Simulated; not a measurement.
A starting guess for ZrO2:

```xyz
3
Lattice="1.3346 0.7705 5.1673 -1.3346 0.7705 5.1673 0.0000 -1.5410 5.1673" Properties=species:S:1:pos:R:3 pbc="T T T"
Zr     0.0000     0.0000     0.0000
O      0.0000     0.0000     3.8398
O      0.0000     0.0000     6.4953
```

### Question
What pressure and largest force component does the unnamed program at the PBE level (PAW) find here?

### Answer
69.4 GPa and 0.74 eV/Å.

### Question
Cell and atoms are relaxed under the start's symmetry. What changes?

### Answer
The volume grows by 50.2 % and the energy changes by -1207 meV/atom; space group R3m. Structure at the end of this first relaxation, on a 10×10×10 k-mesh:
```xyz
3
Lattice="1.5729 0.9081 5.5889 -1.5729 0.9081 5.5889 0.0000 -1.8162 5.5889" Properties=species:S:1:pos:R:3 pbc="T T T"
Zr     0.0000     0.0000     0.0005
O      0.0000     0.0000     4.4242
O      0.0000     0.0000     6.7537
```

A made-up cell: these elements were put on the sites of a structure type; neither database checked (COD, Materials Project) lists it. It is not the phase usual at ambient conditions (space group No. 14). Symmetry was held in the PBE relaxation; whether a distortion lowers the energy is not shown. No spin polarisation was allowed. A crystal of weakly bound layers computed without a dispersion correction: the cell and the soft elastic constants depend strongly on that.

Potentials: the later of the program's two PAW sets.
